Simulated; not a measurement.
Formation energies in the Mo–Ru system, lowest calculated structure of each composition. Method: PBEsol (plane waves to 420 eV, PAW, scalar-relativistic). Element references, the lowest calculated here: Mo (Im-3m), Ru (P6₃/mmc).

```csv
phase,x(Ru),space group,E_f (eV/atom)
Mo,0.000,Im-3m,0.00
Mo2Ru3,0.600,P-1,0.12
MoRu3,0.750,P6₃/mmc,-0.06
Ru,1.000,P6₃/mmc,0.00
```

Construct the convex hull: which compounds lie on it, and how far above it are the others?

For Mo2Ru3 a lower structure may exist, so the energies are upper bounds and are not judged. On the hull: MoRu3. Mo2Ru3 0.16 eV/atom above.

Hull of the energies calculated here, no anion corrections, zero temperature, no zero-point energy; an uncalculated phase could lie lower. Values are rounded to 0.01 eV/atom. Not shown to be the ambient phase of their composition (a lower form may be missing, and a cell relaxed within its start's symmetry can be a saddle point): Mo2Ru3 (P-1). The compounds carry no spin polarisation.
